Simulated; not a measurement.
Sb:
```xyz
2
Lattice="2.1641 1.2494 3.7995 -2.1641 1.2494 3.7995 0.0000 -2.4989 3.7995" Properties=species:S:1:pos:R:3 pbc="T T T"
Sb     0.0000     0.0000     2.6522
Sb     0.0000     0.0000     8.7462
```

Relaxed with r²SCAN+D4. Special points in fractions of this cell's reciprocal vectors: Γ (0.000, 0.000, 0.000); T (0.500, 0.500, 0.500); H2 (0.761, 0.239, 0.500); H0 (0.500, -0.239, 0.239); L (0.500, 0.000, 0.000); S0 (0.369, -0.369, 0.000); S2 (0.631, 0.000, 0.369); F (0.500, 0.000, 0.500).

Question: List the band energies nearest the Fermi level at these points for the unnamed program at the r²SCAN+D4 level (PAW).

Answer: In eV from the Fermi level; about four levels below and three above (degenerate sets whole), none deeper than 8.9 eV; points with the same levels are listed once.

| k | below | above |
|---|---|---|
| Γ | -4.99 -2.32 -2.05 -2.05 | 2.00 2.66 2.66 |
| T | -1.55 -1.55 -0.42 | 0.08 0.08 1.20 |
| H2 | -5.25 -5.08 -0.98 | 0.73 4.78 4.86 |
| L | -2.24 -2.12 -0.43 -0.15 | 0.26 0.51 7.98 |
| S0 | -5.55 -3.41 -3.12 | 2.81 3.23 4.42 |
| F | -8.39 -5.65 -4.00 -3.92 | 1.66 4.99 5.73 |

Space group R-3m (A7 (α-As type)). The r²SCAN+D4 relaxation kept the symmetry of its start. The Fermi level of a semimetal is unsure by some 0.05 eV on such meshes. Scalar-relativistic: spin–orbit coupling is off unless named, which matters more the heavier the elements.

Potentials: the later of the program's two PAW sets.
